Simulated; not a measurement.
## Polymorphs of YS₃

Method: DFT PBE, scalar-relativistic, plane waves, PAW. All cells share a 420 eV cutoff and Γ-centred k meshes spaced at most about 0.3 Å⁻¹ (about 0.25 or finer for metals, 2π included). No spin polarisation.

Formation energies are uncorrected and refer to the elements' standard structures at the same level.

These are static total energies at zero pressure. The comparison covers the computed candidates alone. In I4/mmm, Fm-3m an odd number of electrons in the primitive cell allows no gap without spin; a larger cell or a magnetic state could open one. A magnetic state wasn't ruled out in cells without spin, among them I4/mmm, Fm-3m. The reference form of S is held partly by dispersion forces, which this level lacks.

Invented guesses were relaxed alike, and ends that match in structure were merged. ΔE counts from the first row. Coordination counts S atoms around Y (those within 1.25 times the shortest such distance or 1.15 times the sum of covalent radii, 1.27 where that leaves under three; a plus sign parts nearer from farther groups). The ends were matched against large subsets of the Crystallography Open Database and the Materials Project, so a missing match doesn't prove that a structure is unreported.

```tsv
#	reached from	type and space group	atoms	Å³/atom	coordination	ΔE (meV/atom)	gap on mesh (eV)	in databases
1	TiAl3 (D0_22) type (I4/mmm)	I4/mmm (No. 139)	4	20.3	Y 4	0	0.00	no match
2	perovskite family, tilts a+a+a+, changed on relaxing	Im-3m (No. 229)	16	30.2	Y 6	302	0.00	no match
3	BiF3 (D0_3) type (Fm-3m)	BiF3 (D0_3), Fm-3m (No. 225)	4	19.1	Y 8+6	370	0.00	no match
```

The lowest: Space group I4/mmm (No. 139), tetragonal, a = 3.722 Å, c = 11.712 Å. Around Y lie 4 S at 2.63 Å; S on a site of symmetry 4/mmm is surrounded by 4 Y at 2.63 Å; S on a site of symmetry -4m2 is surrounded by 4 S at 2.63 Å. Its energy over the elements is −0.85 eV/atom. A negative formation energy is needed for stability but isn't enough: competing phases decide. An observed structure of this formula, if there is one, may be missing.

```cif
data_structure
_symmetry_space_group_name_H-M 'I4/mmm'
_symmetry_Int_Tables_number 139
_cell_length_a 3.7222
_cell_length_b 3.7222
_cell_length_c 11.7121
_cell_angle_alpha 90.000
_cell_angle_beta 90.000
_cell_angle_gamma 90.000
_cell_volume 162.27
loop_
_atom_site_label
_atom_site_type_symbol
_atom_site_symmetry_multiplicity
_atom_site_Wyckoff_symbol
_atom_site_fract_x
_atom_site_fract_y
_atom_site_fract_z
_atom_site_occupancy
Y1 Y 2 a 0.00000 0.00000 0.00000 1
S1 S 2 b 0.50000 0.50000 0.00000 1
S2 S 4 d 0.50000 0.00000 0.25000 1
```

The second: Space group Im-3m (No. 229), cubic, a = 9.890 Å. Y has 6 S at 2.69 Å; S has 2 Y at 2.69 Å, 4 S at 2.86 Å and 2 S at 3.44 Å. Counting S atoms around Y, the first has Y 4 and the second has Y 6. Cells relaxed within their symmetry can be saddle points. Some structure types and database cells were kept out of the candidates from the start, so a known form may be missing.
